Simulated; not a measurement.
# BN: computed property card

BN:
```
BN
1.0
    2.54660     0.00000     0.00000
   -1.27330     2.20542     0.00000
    0.00000     0.00000    12.52967
B N
6 6
Direct
  0.00000   0.00000   0.00006
  0.00000   0.00000   0.50006
  0.66667   0.33333   0.83267
  0.33333   0.66667   0.33267
  0.66667   0.33333   0.16656
  0.33333   0.66667   0.66656
  0.00000   0.00000   0.87441
  0.00000   0.00000   0.37441
  0.66667   0.33333   0.70808
  0.33333   0.66667   0.20808
  0.66667   0.33333   0.04192
  0.33333   0.66667   0.54192
```

Space group P6_3mc (No. 186); conventional cell a = b = 2.5466 Å, c = 12.5297 Å, α = β = 90.00°, γ = 120.00°.

Method: DFT-PBEsol with PAW potentials. The cell and atoms are relaxed at this level. Other levels are named where they apply.

**Cell and energy**

- Volume per atom = 5.86 Å³
- Density = 3.51 g/cm³
- Formation energy from the elements (no fitted shifts) = -1.34 eV/atom

**Electronic structure**

Band gap: 5.04 eV (indirect)
Valence-band maximum: at Γ
Conduction-band minimum: at M (3 equivalent valleys)
Smallest direct gap on the standard path: 7.07 eV
Electron effective mass: 0.34, 0.90, 1.8 mₑ (principal values)
Hole effective mass, band 1 of 2 at the edge: 1.5 along x, 1.3 along z (mₑ)
Hole effective mass, band 2 of 2 at the edge: 0.35 along x, 1.3 along z (mₑ)
HSE06 gap on the PBEsol cell: 6.57 eV

**Mechanics**

Bulk modulus (Birch–Murnaghan fit): 385 GPa
Pressure derivative B′: 3.7
Elastic constants (relaxed ions, GPa): C11 = 936, C12 = 144, C13 = 74.7, C33 = 1010, C44 = 348
Mechanical stability: stable (all eigenvalues of C positive)
Hill bulk and shear moduli: 386 and 389 GPa
Young's modulus: 873 GPa
Poisson's ratio: 0.12
Debye temperature from the elastic constants: 1900 K
Piezoelectric stress constants (proper, relaxed ions, C/m²): e15 = e24 = -0.39, e31 = e32 = -0.40, e33 = 0.90

**Dielectric response**

* **Electronic dielectric constant ε∞ (DFPT)**: 4.63 (xx = yy), 4.70 (zz)
* **Static dielectric constant ε0 (ions relaxed, cell fixed)**: 6.82 (xx = yy), 7.02 (zz)
* **Born charges (a third of the trace)**: B +1.86 to +1.91, N -1.90 to -1.88 e
* **Largest static χ(2) component**: 6.7 pm/V

**Phonons**

* **Highest zone-centre frequency (without LO–TO term)**: 1262 cm⁻¹
* **Zone-centre stability**: no imaginary mode at Γ

The cell is a constructed one: a structure type filled with these elements. Its sites differ from those of the usual phase in this space group: another stacking or structure type. The cell was relaxed with PBEsol under the symmetry of its start. Signs of piezoelectric constants follow the polarity of the cell as given. The references are the lowest solids computed at this level, not always the standard phases (solids in place of the gases).

Potentials: the later of the program's two PAW sets.
